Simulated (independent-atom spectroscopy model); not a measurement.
## X-ray reflectivity of AlAs / In / GaAs

Model calculation of the specular X-ray reflectivity by Parratt recursion with Névot-Croce roughness and Henke factors; no beam divergence or background; θ is the grazing angle of incidence, not 2θ. Photon energy 10000 eV; layers from the top.

```csv
layer,density (g/cm³),thickness (nm),roughness of its top (nm)
AlAs,3.6,10.5,0.81
In,6.86,2.21,0.2
GaAs,5.32,substrate,0.31
```

| θ (°) | log₁₀ R |
| --- | --- |
| 0.1 | -0.01 |
| 0.15 | -0.02 |
| 0.2 | -0.04 |
| 0.25 | -0.70 |
| 0.3 | -3.55 |
| 0.35 | -1.82 |
| 0.4 | -1.72 |
| 0.45 | -1.91 |
| 0.5 | -2.35 |
| 0.55 | -3.16 |
| 0.6 | -3.26 |
| 0.65 | -2.81 |
| 0.7 | -2.73 |
| 0.75 | -2.87 |
| 0.8 | -3.20 |
| 0.85 | -3.67 |
| 0.9 | -3.78 |
| 0.95 | -3.58 |
| 1 | -3.53 |
| 1.05 | -3.65 |
| 1.1 | -3.92 |
| 1.15 | -4.27 |
| 1.2 | -4.47 |
| 1.25 | -4.44 |
| 1.3 | -4.43 |
| 1.35 | -4.54 |
| 1.4 | -4.76 |
| 1.45 | -5.07 |
| 1.5 | -5.37 |
| 1.55 | -5.51 |
| 1.6 | -5.52 |
| 1.65 | -5.50 |
| 1.7 | -5.50 |
| 1.75 | -5.52 |
| 1.8 | -5.55 |
| 1.85 | -5.56 |
| 1.9 | -5.54 |
| 1.95 | -5.50 |
| 2 | -5.46 |
| 2.05 | -5.45 |
| 2.1 | -5.45 |
| 2.15 | -5.48 |
| 2.2 | -5.50 |
| 2.25 | -5.52 |
| 2.3 | -5.55 |
| 2.35 | -5.59 |
| 2.4 | -5.63 |
| 2.45 | -5.68 |
| 2.5 | -5.74 |
| 2.55 | -5.81 |
| 2.6 | -5.87 |
| 2.65 | -5.94 |
| 2.7 | -6.02 |
| 2.75 | -6.10 |
| 2.8 | -6.19 |
| 2.85 | -6.28 |
| 2.9 | -6.37 |
| 2.95 | -6.47 |
| 3 | -6.56 |
| 3.05 | -6.64 |

The reflectivity stays below one half from 0.25° on. Away from its ends the grid shows 6 minima deeper than 0.02 in log₁₀ R, and log₁₀ R is -6.6 at 3.05°.
